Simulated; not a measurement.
# How far is this La₂SiF₂ from the hull?

Theory: DFT PBE, scalar-relativistic, plane waves, PAW. All cells share a 420 eV cutoff and Γ-centred k meshes spaced at most about 0.3 Å⁻¹ (about 0.25 or finer for metals, 2π included). No spin polarisation.

Formation energies are uncorrected and refer to the elements' standard structures at the same level (F₂ as a molecule).

These are static total energies at zero pressure.

The competitors are the elements and 7 reference phases of this chemical system (from databases or known types: La5Si3, La5Si4, LaF2, LaF3, LaSi, LaSi2, SiF4), relaxed at the same level; other known phases may be missing.

The candidate was reached from: Na2HgO2 type (I4/mmm).

```cif
data_structure
_symmetry_space_group_name_H-M 'P 1'
_symmetry_Int_Tables_number 1
_cell_length_a 8.2672
_cell_length_b 8.2672
_cell_length_c 8.2672
_cell_angle_alpha 155.820
_cell_angle_beta 155.820
_cell_angle_gamma 34.460
_cell_volume 94.70
loop_
_atom_site_label
_atom_site_type_symbol
_atom_site_fract_x
_atom_site_fract_y
_atom_site_fract_z
_atom_site_occupancy
La1 La 0.37118 0.37118 0.00000 1
La2 La 0.62882 0.62882 0.00000 1
Si1 Si 0.00000 0.00000 0.00000 1
F1 F 0.20826 0.20826 0.00000 1
F2 F 0.79174 0.79174 0.00000 1
```

**Question.** Into what would it decompose?

**Answer.** Its formation energy is -2.227 eV/atom. The lowest competing mixture at this composition is this:

```csv
phase,space group,source,share of atoms,ΔE_f (eV/atom)
LaF3,P-3c1 (No. 165),Materials Project,0.5333,-4.139
LaSi,Cmcm (No. 63),Materials Project,0.2000,-0.750
La5Si3,I4/mcm (No. 140),Materials Project,0.2667,-0.602
```

The mixture lies at -2.518 eV/atom, and the candidate lies 0.29 eV/atom above it. The candidate matches no cell in the subsets of the Crystallography Open Database and the Materials Project at hand. The margin is far too high for a likely synthesis.
